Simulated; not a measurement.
SiRu$_{2}$:
```
CELL_PARAMETERS angstrom
      3.71211     0.00000     0.00000
      0.00000     3.71211     0.00000
      0.00000     0.00000     5.91397
ATOMIC_POSITIONS crystal
  Ru 0.00000 0.00000 0.00000
  Ru 0.50000 0.50000 0.00000
  Ru 0.50000 0.00000 0.33524
  Ru 0.00000 0.50000 0.66476
  Si 0.50000 0.00000 0.72619
  Si 0.00000 0.50000 0.27381
```

Relaxed with PBEsol. Special points in fractions of this cell's reciprocal vectors: Γ (0.000, 0.000, 0.000); X (0.000, 0.500, 0.000); M (0.500, 0.500, 0.000); Z (0.000, 0.000, 0.500); R (0.000, 0.500, 0.500); A (0.500, 0.500, 0.500).

Q: List the band energies nearest the Fermi level at these points for the unnamed program at the PBEsol level (PAW).

A: In eV from the Fermi level; about four levels below and three above (degenerate sets whole), none deeper than 8.9 eV; points with the same levels are listed once.

```tsv
k	below	above
Γ	-1.54 -1.45 -1.45 -0.89	0.17 0.17 0.32 0.32
X	-1.08 -1.08 -0.25 -0.25	1.50 1.50 2.79 2.79
M	-1.57 -1.57 -1.27 -1.27	0.23 0.23 1.72 1.72
Z	-1.54 -1.54 -1.12 -0.51	0.77 0.84 2.51
R	-1.81 -1.81 -0.74 -0.74	0.33 0.33 0.40 0.40
A	-1.46 -1.46 -0.98 -0.98	0.29 0.29 0.58 0.58
```

Space group P4/nmm. A made-up cell: these elements were put on the sites of a structure type; neither database checked (COD, Materials Project) lists it. Whether it is the stable phase at ambient conditions was not checked. Symmetry was held in the PBEsol relaxation; of distortions, only those at the zone centre were tested. No spin polarisation was allowed. Spin–orbit coupling is left out wherever it is not named.

Potentials: the earlier of the program's two PAW sets. The files were generated under PBE; for other functionals the program regenerates the frozen cores, and for LDA and PBEsol the local potential too.
